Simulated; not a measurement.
W2CCl2:
```
CELL_PARAMETERS angstrom
      3.11927     0.00000     0.00000
     -1.55963     2.70136     0.00000
      0.00000     0.00000    39.00000
ATOMIC_POSITIONS crystal
  Cl 0.00000 0.00000 0.42149
  W  0.66667 0.33333 0.47022
  C  0.00000 0.00000 0.50000
  W  0.33333 0.66667 0.52978
  Cl 0.00000 0.00000 0.57851
```
The layer is periodic in x and y and isolated along z.

Relaxed with PBE. Special points in fractions of this cell's reciprocal vectors: Γ (0.000, 0.000, 0.000); M (0.500, 0.000, 0.000); K (0.333, 0.333, 0.000).

Problem. List the band energies nearest the Fermi level at these points for PBE with spin–orbit coupling (plane waves, PAW).

Solution. In eV from the Fermi level; about four levels below and three above (degenerate sets whole), none deeper than 8.9 eV; points with the same levels are listed once.

| k | below | above |
|---|---|---|
| Γ | -0.42 -0.42 -0.24 -0.24 | 1.29 1.29 1.38 1.38 |
| M | -3.99 -3.99 -3.67 -3.67 | 0.43 0.43 1.00 1.00 |
| K | -2.01 -2.01 -1.76 -1.76 | 0.31 0.31 0.81 0.81 |

Space group P-3m1 (M2XT2 MXene (hcp sites)-type). The layer was typed in or built on a layer type; whether it exists free-standing was not checked. The PBE relaxation kept the symmetry of its start; its stability against distortions is not shown here. No spin polarisation was allowed.

Potentials: the later of the program's two PAW sets.
